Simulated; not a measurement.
K$_{2}$PtCl$_{4}$ in space group P4/mmm (No. 123; K on 2e, Pt on 1a, Cl on 4j) under volume change, the unnamed program at the r²SCAN level (PAW), shape and atoms relaxed at each volume.

```json
[
 {"V (Å³/atom)": "26.543", "E − E(relaxed) (meV/atom)": "___", "P (GPa)": "___", "gap on the k-mesh (eV)": "___"},
 {"V (Å³/atom)": "27.418", "E − E(relaxed) (meV/atom)": "5.6", "P (GPa)": "1.10", "gap on the k-mesh (eV)": "2.11"},
 {"V (Å³/atom)": "28.294", "E − E(relaxed) (meV/atom)": "1.3", "P (GPa)": "0.49", "gap on the k-mesh (eV)": "2.14"},
 {"V (Å³/atom)": "29.169", "E − E(relaxed) (meV/atom)": "0.0", "P (GPa)": "0.00", "gap on the k-mesh (eV)": "2.17"},
 {"V (Å³/atom)": "30.044", "E − E(relaxed) (meV/atom)": "___", "P (GPa)": "___", "gap on the k-mesh (eV)": "___"},
 {"V (Å³/atom)": "30.919", "E − E(relaxed) (meV/atom)": "4.4", "P (GPa)": "-0.76", "gap on the k-mesh (eV)": "2.21"},
 {"V (Å³/atom)": "31.794", "E − E(relaxed) (meV/atom)": "9.2", "P (GPa)": "-1.03", "gap on the k-mesh (eV)": "2.24"}
]
```

Complete the blanks.


- 26.543, E − E(relaxed) (meV/atom): 13.5
- 26.543, P (GPa): 1.83
- 26.543, gap on the k-mesh (eV): 2.07
- 30.044, E − E(relaxed) (meV/atom): 1.2
- 30.044, P (GPa): -0.41
- 30.044, gap on the k-mesh (eV): 2.19

What does a third-order Birch–Murnaghan fit give for V₀, B₀ and B′?

V₀ = 29.16 Å³/atom, B₀ = 15.1 GPa, B′ = 5.4.

How does the gap respond to pressure near equilibrium?

dE_g/d ln V ≈ 0.9 eV, so dE_g/dP = −(dE_g/d ln V)/B₀ ≈ -59 meV/GPa (for the gap sampled on this mesh).

The first step of the workflow began from a Materials Project structure, measured or hypothetical; the Crystallography Open Database files this formula in space group No. 123, but the cells were not matched. Its standing as an ambient phase is unchecked. Symmetry was held in the r²SCAN relaxation; whether a distortion lowers the energy is not shown. The run is not spin-polarised. Scalar-relativistic: spin–orbit coupling is off unless named, which matters more the heavier the elements.

Potentials: the later of the program's two PAW sets.
